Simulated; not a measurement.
InP (wurtzite, P6_3mc) under volume change, plane-wave PAW LDA, shape and atoms relaxed at each volume.

```csv
V (Å³/atom),E − E(relaxed) (meV/atom),P (GPa),gap on the k-mesh (eV)
22.486,52.9,8.31,1.15
23.228,22.1,5.07,0.98
23.969,___,___,___
24.710,0.0,0.00,0.64
25.452,___,___,___
26.193,17.7,-3.61,0.33
26.934,37.7,-5.01,0.17
```

### Question
Some entries are withheld; supply them.

### Answer

- 25.452, E − E(relaxed) (meV/atom): 4.7
- 25.452, P (GPa): -1.96
- 25.452, gap on the k-mesh (eV): 0.48
- 23.969, E − E(relaxed) (meV/atom): 5.2
- 23.969, P (GPa): 2.32
- 23.969, gap on the k-mesh (eV): 0.81

### Question
What does a third-order Birch–Murnaghan fit give for V₀, B₀ and B′?

### Answer
V₀ = 24.71 Å³/atom, B₀ = 70.9 GPa, B′ = 4.6.

### Question
How does the gap respond to pressure near equilibrium?

### Answer
dE_g/d ln V ≈ -5.4 eV, so dE_g/dP = −(dE_g/d ln V)/B₀ ≈ 77 meV/GPa (for the gap sampled on this mesh).

The workflow started from a Materials Project entry (that database holds measured and hypothetical structures alike); the Crystallography Open Database copy checked does not list it. It is not the phase usual at ambient conditions (space group No. 216). The LDA relaxation kept the symmetry of its start; of distortions, only those at the zone centre were tested. Scalar-relativistic: spin–orbit coupling is off unless named, which matters more the heavier the elements.

Potentials: the later of the program's two PAW sets.
